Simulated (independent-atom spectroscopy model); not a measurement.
X-ray reflectivity of ZnSe / W / GaN

Simulated: specular X-ray reflectivity by Parratt recursion with Névot-Croce roughness and Henke factors; no beam divergence or background; θ is the grazing angle of incidence, not 2θ. Photon energy 8047.8 eV; layers from the top.

```csv
layer,density (g/cm³),thickness (nm),roughness of its top (nm)
ZnSe,4.84,12.1,0.94
W,16.56,47.7,0.84
GaN,6.15,substrate,0.84
```

(θ (°), log₁₀ R): (0.070, -0.01), (0.090, -0.01), (0.110, -0.01), (0.130, -0.01), (0.150, -0.02), (0.170, -0.02), (0.190, -0.02), (0.210, -0.03), (0.230, -0.03), (0.250, -0.04), (0.270, -0.05), (0.290, -0.06), (0.310, -0.07), (0.330, -0.10), (0.350, -0.14), (0.370, -0.20), (0.390, -0.25), (0.410, -0.26), (0.430, -0.24), (0.450, -0.22), (0.470, -0.23), (0.490, -0.27), (0.510, -0.41), (0.530, -0.64), (0.550, -0.90), (0.570, -1.17), (0.590, -1.41), (0.610, -1.56), (0.630, -1.96), (0.650, -1.82), (0.670, -1.83), (0.690, -2.11), (0.710, -1.88), (0.730, -1.81), (0.750, -2.10), (0.770, -2.04), (0.790, -1.92), (0.810, -2.20), (0.830, -2.44), (0.850, -2.25), (0.870, -2.40), (0.890, -2.99), (0.910, -2.97), (0.930, -2.78), (0.950, -3.00), (0.970, -3.69), (0.990, -3.60), (1.010, -3.04), (1.030, -2.98), (1.050, -3.37)

The reflectivity stays below one half from 0.51° on. Away from its ends the grid shows 7 minima deeper than 0.02 in log₁₀ R, and log₁₀ R is -3.4 at 1.05°. Above the critical angle this step would barely resolve the fastest fringes.
